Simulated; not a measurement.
V2SiN in space group P6_3/mmc (No. 194; V on 4f, Si on 2d, N on 2a) at seven volumes, the unnamed program at the PBEsol level (PAW), shape and atoms relaxed at each. One row is withheld.

```json
[
 {"V (Å³/atom)": "9.904", "P (GPa)": "24.93"},
 {"V (Å³/atom)": "10.231", "P (GPa)": "?"},
 {"V (Å³/atom)": "10.557", "P (GPa)": "7.14"},
 {"V (Å³/atom)": "10.884", "P (GPa)": "0.00"},
 {"V (Å³/atom)": "11.210", "P (GPa)": "-6.18"},
 {"V (Å³/atom)": "11.537", "P (GPa)": "-11.38"},
 {"V (Å³/atom)": "11.863", "P (GPa)": "-15.76"}
]
```

Q: Fit the shown pressures and predict the withheld one.

A: Third-order Birch–Murnaghan: P = (3/2)B₀(x^(7/2) − x^(5/2))[1 + (3/4)(B′ − 4)(x − 1)] with x = (V₀/V)^(2/3). Least squares on the six rows gives V₀ = 10.883 Å³/atom, B₀ = 218.6 GPa, B′ = 4.06. At V = 10.231, x = 1.0420 and P = 15.31 GPa. The run itself gave 15.29 GPa.

The start of the workflow was typed in or built on a structure type; neither database checked (COD, Materials Project) lists it. Whether it is the stable phase at ambient conditions was not checked. The cell was relaxed with PBEsol under the symmetry of its start; its stability against distortions is not shown here. The workflow began spin-polarised and lost its moments.

Potentials: the earlier of the program's two PAW sets. The files were generated under PBE; for other functionals the program regenerates the frozen cores, and for LDA and PBEsol the local potential too.
